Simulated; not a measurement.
Heated and quenched cell Si32C32

These are results of DFT, PBEsol, PAW, plane waves, not measurements.

Command:

```sh
dft run in.yaml --threads 1 --pin off --max-ram 30400MiB --runs-dir r --events-out ev --progress --plain --backend cuda --devices 0, --max-vram 18GiB
```

The input less its lattice and atoms:

```yaml
accuracy: low
kpoints:
  mp_grid: { grid: [1, 1, 1] }
hamiltonian:
  xc: pbesol
scf:
  occupations: { method: fermi_dirac, width: 0.1 }
md:
  ensemble: nvt_langevin
  timestep: 2.5
  n_steps: 700
  temperature: 5000
  temperature_schedule: [{ n_steps: 240, end_temperature: 5000 }, { n_steps: 460, end_temperature: 300 }]
  friction: 0.02
  initial_velocities: maxwell_boltzmann
  seed: 1
```

Start:

```
Si C
1.0
     8.93155    0.00000    0.00000
     0.00000    8.93155    0.00000
     0.00000    0.00000    8.93155
Si C
32 32
Cartesian
  8.6881 8.7442 8.7908
  8.7633 0.0262 4.5417
  0.0681 4.3518 8.7341
  0.0892 4.4538 4.5807
  4.2391 8.9107 0.0119
  4.2144 8.8042 4.4562
  4.3796 4.4631 0.1195
  4.3799 4.3760 4.4996
  2.1324 2.2310 8.9212
  2.4269 2.1201 4.3392
  2.3963 6.8884 0.0199
  2.3195 6.8513 4.6170
  6.5680 2.2019 8.9140
  6.9010 2.2572 4.4028
  6.7504 6.7469 8.6544
  6.7457 6.5426 4.3728
  2.4278 8.9203 2.4338
  2.3831 8.8489 7.1022
  2.2952 4.4972 2.3836
  2.0847 4.6063 6.7281
  6.7031 0.6553 2.3318
  6.6339 8.8982 6.7716
  6.8185 4.2726 2.5355
  6.4072 4.1598 6.5905
  8.8549 2.1113 2.0642
  0.0817 2.2621 6.7649
  8.7607 6.8745 2.1378
  8.7692 6.2786 6.9407
  4.4684 2.2167 2.2085
  4.4866 2.2730 6.9924
  4.5283 6.8170 2.1330
  4.5582 6.6910 6.6831
  0.8979 1.2019 0.9324
  1.1163 1.3889 5.6601
  1.1386 5.7510 0.9937
  1.2161 5.6375 5.6990
  5.6037 1.3777 1.1627
  5.5881 0.9966 5.5307
  5.7621 5.7817 1.4098
  5.2736 5.5923 5.7414
  3.2576 3.4732 1.2209
  3.3365 3.3282 5.4053
  3.1952 7.6733 0.9327
  3.2089 7.9962 5.5796
  7.5595 3.7260 1.0585
  7.8573 3.2719 5.7218
  7.9781 7.7499 1.0472
  7.5933 7.8515 5.5748
  3.4517 1.1051 3.3916
  3.3099 1.2278 7.6279
  3.4077 5.5030 3.1439
  3.3368 5.6026 7.7997
  7.8029 1.0173 3.3484
  8.0014 1.2466 7.6971
  7.7740 5.7928 3.2602
  7.6637 5.8181 7.7974
  1.3161 3.3036 3.3386
  1.0526 3.4719 7.8831
  1.0328 7.9520 3.2544
  1.1476 7.9969 7.9023
  5.6412 3.0376 3.4611
  5.6747 3.5664 8.0242
  5.5072 8.0902 3.2222
  5.6118 7.9124 7.7978
```

Some of the steps:

```csv
step,"free energy without the kinetic part, less step 0 (eV)",temperature (K),largest force component (eV/Å)
0,0.000,4922,13.95
15,1.615,4770,8.54
30,10.340,4081,7.60
45,8.481,5312,10.99
60,15.499,4303,11.71
75,8.549,5509,8.28
90,17.528,4259,7.46
105,10.700,5578,16.91
120,4.379,5217,8.21
135,7.737,4251,10.62
150,10.082,5009,7.58
165,8.312,5266,8.25
180,16.353,4665,7.31
195,30.237,4227,7.91
210,31.083,4871,10.07
225,35.080,5373,8.39
240,33.313,4969,11.34
255,36.112,4731,14.39
270,38.053,4773,8.52
285,43.028,4825,7.72
300,47.500,4786,9.38
315,56.347,4578,7.18
330,50.497,3640,11.61
345,49.321,4193,8.04
360,49.835,4215,12.80
375,43.985,3447,6.42
390,42.974,3242,7.28
405,44.882,3504,5.87
420,44.244,3879,7.21
435,44.984,2859,9.49
450,41.249,3156,9.60
465,37.923,3425,13.23
480,33.635,2675,6.24
495,30.296,2713,9.65
510,33.626,2227,6.65
525,31.799,2024,6.00
540,23.414,2408,4.91
555,22.317,2382,7.40
570,20.840,1916,8.54
585,16.230,1855,5.42
600,13.225,1583,7.89
615,13.582,1348,5.75
630,11.705,1302,4.80
645,10.143,1092,5.60
660,8.490,919,6.50
675,5.366,874,6.54
690,4.478,660,3.09
```

Structure at step 345 of the program's count:

```xyz
64
Lattice="8.9315 0.0000 0.0000 0.0000 8.9315 0.0000 0.0000 0.0000 8.9315" Properties=species:S:1:pos:R:3 pbc="T T T"
Si    1.7209    1.2901    0.6623
Si    8.4454    8.5733    2.5678
Si    8.3055    4.6096    8.3548
Si    8.9203    4.2488    5.3667
Si    4.5861    0.8154    0.0988
Si    4.0235    1.0062    4.0378
Si    4.8304    3.9271    0.4307
Si    4.8308    4.3464    5.0971
Si    1.6903    0.7863    3.1069
Si    2.6407    3.1614    4.0231
Si    2.9032    5.7810    8.2406
Si    2.2871    7.2640    5.6086
Si    6.4973    1.7363    7.6362
Si    7.0913    3.4006    3.7005
Si    6.5921    7.2085    0.1610
Si    5.7811    6.6945    5.3166
Si    3.3624    8.2506    2.4946
Si    1.0802    0.1050    6.5509
Si    2.6975    5.2474    2.0061
Si    1.7638    4.1194    7.0650
Si    5.7367    1.7163    1.9681
Si    6.2445    8.5762    6.4524
Si    7.4111    5.6064    2.2907
Si    6.3025    4.2848    7.0635
Si    0.4562    2.7675    1.9541
Si    8.5503    2.1421    5.5685
Si    0.1623    7.4404    8.2308
Si    8.1562    6.4562    5.2275
Si    4.1923    3.8526    2.7406
Si    3.7602    2.0261    7.0128
Si    4.4884    6.5326    3.5488
Si    3.8537    8.6538    6.7763
C     2.9175    2.4995    1.3752
C     0.7586    1.8061    7.3587
C     1.6878    6.3368    0.4090
C     1.4873    6.6203    7.4277
C     7.5731    2.1638    0.2565
C     4.7079    0.9150    5.7664
C     6.3100    5.4397    0.0100
C     4.9244    5.3902    6.4595
C     4.1598    2.4073    1.0802
C     3.1645    3.9053    6.0254
C     1.3433    8.4570    0.4715
C     0.5994    8.3234    4.4685
C     8.7776    4.4007    1.4197
C     7.0760    3.6618    5.4748
C     7.6351    7.1947    1.5990
C     8.5306    0.8049    7.6038
C     1.7784    1.1437    4.9225
C     3.0848    0.7828    8.1654
C     2.7084    6.9892    3.9798
C     4.4858    6.5114    7.1148
C     8.4366    2.4566    3.3604
C     7.4270    0.8817    6.3687
C     1.1264    5.2343    1.3573
C     7.5728    6.2656    7.9416
C     1.1027    5.4588    5.6340
C     0.3495    3.2578    7.2284
C     8.4592    7.7896    4.1929
C     1.9798    7.5431    1.3507
C     5.7945    3.5216    2.4344
C     5.1171    3.0364    7.8570
C     7.5463    0.9754    1.6814
C     5.9999    8.7175    8.6785
```

End:

```xyz
64
Lattice="8.9315 0.0000 0.0000 0.0000 8.9315 0.0000 0.0000 0.0000 8.9315" Properties=species:S:1:pos:R:3 pbc="T T T"
Si    2.9637    1.3365    8.4929
Si    8.7628    0.2055    1.0213
Si    8.6824    4.8189    8.1522
Si    1.6094    4.7377    3.4718
Si    4.0686    8.2079    1.2095
Si    4.3937    1.9320    2.1722
Si    5.1667    2.7171    7.6907
Si    4.0718    3.3970    4.2039
Si    0.0343    8.3284    3.7920
Si    1.6586    1.7987    3.4769
Si    2.7708    5.3612    8.8788
Si    1.9652    6.9825    6.6746
Si    6.0195    0.6864    8.2984
Si    7.4515    2.9478    3.2282
Si    6.6578    4.3071    1.0551
Si    5.2729    4.9554    5.5077
Si    2.5864    8.9270    4.4694
Si    1.2199    1.0426    6.0281
Si    3.8253    6.3487    3.5312
Si    1.7949    4.0093    6.2696
Si    6.2937    0.6501    2.2310
Si    8.1937    7.9821    7.1161
Si    7.4911    6.8499    2.3564
Si    7.5107    3.6238    5.6394
Si    1.6694    3.1027    1.4036
Si    6.8285    0.6153    5.7448
Si    6.2153    7.2042    0.3741
Si    8.5896    6.3192    5.3867
Si    4.5671    4.6521    2.1859
Si    4.7965    1.6823    5.6987
Si    5.6061    7.7496    4.6134
Si    4.1355    7.8320    6.8241
C     3.3168    3.8828    0.9306
C     0.9699    2.2374    8.3997
C     1.3757    6.9061    1.2703
C     0.0494    4.7033    6.1756
C     7.7951    2.6913    0.7120
C     4.3235    8.8708    5.3228
C     6.0059    6.0848    7.7935
C     5.3855    6.4980    6.5941
C     4.1162    2.6812    0.3194
C     2.3173    3.4345    4.4791
C     1.1452    0.7092    8.6845
C     2.0850    6.3839    3.9848
C     0.6322    4.5553    1.8350
C     6.6348    4.6578    4.3310
C     0.3619    7.6147    2.0260
C     0.9435    8.7232    7.4956
C     7.7706    1.9340    4.7180
C     1.9397    2.4505    7.2579
C     1.4317    7.3349    4.9294
C     2.5210    5.3791    7.1494
C     0.1330    1.1969    4.4462
C     7.4589    8.5104    8.7486
C     0.8768    5.4662    0.7660
C     6.6110    4.8218    8.0402
C     7.6079    5.4517    3.5885
C     8.6494    2.9656    8.6008
C     6.9052    8.2670    3.3717
C     2.7295    6.8851    1.0149
C     8.6879    4.4514    3.0148
C     6.2181    3.8907    6.9762
C     7.9162    1.5554    1.8033
C     4.2359    8.9060    8.3459
```

The run ended as planned.

Time: 11 min of wall time on one NVIDIA H100 with 1 processor threads, on a host shared with other runs; peak host memory 1.1 GiB.
